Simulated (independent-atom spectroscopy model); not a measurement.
Simulated: angle-resolved photoelectron peak ratio of a uniform film on a substrate, with effective attenuation lengths from TPP-2M inelastic mean free paths (nominal band gaps) corrected for elastic scattering by the single-scattering albedo, Dirac-Hartree-Slater cross sections, magic-angle geometry in the dipole approximation. Angles are from the surface normal. Film Al₂O₃ (3.85 g/cm³) on Si (2.33 g/cm³), photon energy 9251.7 eV, peaks Al 1s (film) and Si 1s (substrate).

Attenuation lengths: 12.8 nm for the film peak in the film, 12.4 nm for the substrate peak in the film and 12.1 nm in the substrate.

Problem. The model is R = R∞·[1 − exp(−d/(L_f cos θ))]/exp(−d/(L_s cos θ)), with L_f and L_s the lengths of the film and substrate peaks in the film, and R∞ = 0.7181 the ratio of the two bulk signals. How thick is the film?

| emission angle (°) | film/substrate ratio |
| --- | --- |
| 0 | 0.658 |
| 10 | 0.672 |
| 20 | 0.717 |
| 30 | 0.805 |
| 40 | 0.965 |
| 45 | 1.09 |
| 50 | 1.27 |
| 55 | 1.53 |

Solution. d = 8.2 nm. At normal emission 1 − exp(−d/L_f) = 0.473 and exp(−d/L_s) = 0.516, which gives R ≈ 0.658.
